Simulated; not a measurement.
PI₂:
Space group P-1 (No. 2); a = 4.527 Å, b = 7.170 Å, c = 7.410 Å, α = 80.73°, β = 74.05°, γ = 81.36°

```
atom  site  symmetry       x       y       z
----  ----  --------  ------  ------  ------
P       2i         1  0.3973  0.8617  0.0368
I       2i         1  0.4411  0.2274  0.6638
I       2i         1  0.1852  0.3057  0.1942
```

This is the r²SCAN+D4-relaxed structure.

All from plane-wave PAW r²SCAN+D4, unless another level is named. Give the band gap.

1.88 eV (direct).

Predict the electron effective mass.

0.57, 1.2, 2.2 mₑ (principal values).

The workflow started from an entry of the Crystallography Open Database (COD, 120 K). Its standing as an ambient phase is unchecked. Symmetry was held in the r²SCAN+D4 relaxation; whether a distortion lowers the energy is not shown. Scalar-relativistic: spin–orbit coupling is off unless named, which matters more the heavier the elements.

Potentials: the later of the program's two PAW sets.
